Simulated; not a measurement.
Problem. HfSi in space group Pnma (No. 62; Hf on 4c, Si on 4c) is relaxed with plane-wave PAW r²SCAN. What lattice parameters of the conventional cell result?

Solution. a = 6.863 Å, b = 3.775 Å, c = 5.226 Å.

Problem. Give the free coordinates with the occupied sites.

Solution. In one choice of origin and axes:

```
atom  site  symmetry       x       y       z
----  ----  --------  ------  ------  ------
Hf      4c       .m.  0.1755  0.2500  0.1260
Si      4c       .m.  0.0430  0.2500  0.6390
```

Problem. Is it a metal or does it have a gap at this level?

Solution. No gap at this level.

The first step of the workflow began from a Materials Project structure, measured or hypothetical; the Crystallography Open Database files this formula in space group No. 62, but the cells were not matched. Its standing as an ambient phase is unchecked. The cell was relaxed with r²SCAN under the symmetry of its start; whether a distortion lowers the energy is not shown. The run is not spin-polarised. Scalar-relativistic: spin–orbit coupling is off unless named, which matters more the heavier the elements.

Potentials: the earlier of the program's two PAW sets.
